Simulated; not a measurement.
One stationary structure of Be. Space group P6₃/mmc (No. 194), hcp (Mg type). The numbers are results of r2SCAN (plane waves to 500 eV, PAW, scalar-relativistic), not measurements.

Space group P6₃/mmc (No. 194); a = 2.2631 Å, b = 2.2631 Å, c = 3.5630 Å, α = 90.00°, β = 90.00°, γ = 120.00°

| atom | site | symmetry | x | y | z |
|---|---|---|---|---|---|
| Be | 2d | -6m2 | 0.6667 | 0.3333 | 0.2500 |

```yaml
volume_per_atom: 7.90 Å³
band_gap: no gap (metallic)
Density of states at the Fermi level: about 0.037 states/eV/atom (0.05 eV Fermi–Dirac broadening, 23×23×13 k-mesh)
shortest_distances: Be–Be 2.21 Å
k-mesh: 23×23×13
```

No spin polarisation in the result.

It was reached from a disturbed copy of a Fmmm (No. 69) cell, against which it lies -0.35 eV/atom.
